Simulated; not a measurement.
The relaxed structure here is a generated cell of CoO: the first start was made by a random draw of sites in a space group, and the end was not matched to a known phase here, so it may be hypothetical. Known forms of CoO include space group No. 225.

The end point of a relaxation of CoO. Space group Pmmm (No. 47). Method: PBEsol (plane waves to 420 eV, PAW, scalar-relativistic).

```xyz
8
Lattice="2.6688 0.0000 0.0000 0.0000 5.4917 0.0000 0.0000 0.0000 5.8940" Properties=species:S:1:pos:R:3 pbc="T T T"
Co     1.3344     4.0983     2.9470
Co     1.3344     1.3934     2.9470
Co     0.0000     3.8670     0.0000
Co     0.0000     1.6246     0.0000
O      0.0000     1.3861     1.7289
O      0.0000     1.3861     4.1651
O      0.0000     4.1056     4.1651
O      0.0000     4.1056     1.7289
```

For CoO, the volume per atom is 10.80 Å³, the density comes out as 5.76 g/cm³ and the band gap is no gap (metallic). The density of states at the Fermi level comes out as about 0.93 states/eV/atom (0.05 eV Fermi–Dirac broadening, 17×9×8 k-mesh). The magnetic moment comes out as net 0.21 μB/atom, ferrimagnetic and the shortest distances is Co–O 1.75 Å; Co–Co 2.24 Å; O–O 2.44 Å. The k-mesh comes out as 17×9×8.

Spin state reached: ferrimagnetic (net 0.21 μB/atom), from parallel starting moments; other spin orders were not run from this start. Real CoO is an antiferromagnetic insulator. The d or f electrons are treated with no Hubbard U. A magnetic insulating state can be missed without it.

The run could not lose the symmetry of its start: the end is stationary, and may be a saddle point rather than a minimum.
